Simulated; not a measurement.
Mg2Ge (anti-fluorite, Fm-3m) under volume change, plane-wave PAW LDA, scaled uniformly.

```csv
V (Å³/atom),E − E(relaxed) (meV/atom),P (GPa),gap on the k-mesh (eV)
18.834,34.7,6.46,0.00
19.455,14.6,3.97,0.04
20.076,3.5,1.83,0.07
20.697,0.0,0.00,0.10
21.317,3.1,-1.57,0.12
21.938,11.9,-2.91,0.15
22.559,25.4,-4.06,0.17
```

Task: What does a third-order Birch–Murnaghan fit give for V₀, B₀ and B′?

Result: V₀ = 20.70 Å³/atom, B₀ = 56.4 GPa, B′ = 4.1.

The LDA relaxation kept the symmetry of its start; phonons on a q-mesh show no instability. Spin–orbit coupling is left out wherever it is not named.

Potentials: the later of the program's two PAW sets.
